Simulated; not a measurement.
# Is this TaCu structure a true minimum?

Computed with DFT PBE, scalar-relativistic, plane waves, PAW. Cutoff 420 eV; k points 20×20×14 on the computed 2-atom cell (Γ-centred); Gaussian smearing, width 0.10 eV; no spin polarisation.

The cell below (2 atoms, P4/mmm (No. 123)) is relaxed within its symmetry. It is a trial structure, and others of TaCu can lie lower.

```xyz
2
Lattice="2.7953 0.0000 0.0000 0.0000 2.7953 0.0000 0.0000 0.0000 3.8687" Properties=species:S:1:pos:R:3 pbc="T T T"
Ta    1.3976    1.3976    1.9343
Cu    0.0000    0.0000    0.0000
```

For the test a repeat of it with 8 atoms was strained at random by about 1.5 %, the atoms were moved at random (σ = 0.15 Å), and all was relaxed without symmetry on a coarse k mesh with 0.1 eV smearing.

The k mesh leaves about 4 meV/atom of noise in metals. Spin–orbit coupling is left out.

Task: Does it come back?

Result: It returns to P4/mmm (No. 123), within 1 meV/atom of the start's energy. No instability shows in this cell, though one random start can't exclude a very soft mode.

Cost: 3 runs of about 11 core-minutes in all, on Intel Xeon Platinum 8259CL (Skylake/Cascade Lake) (shared hosts).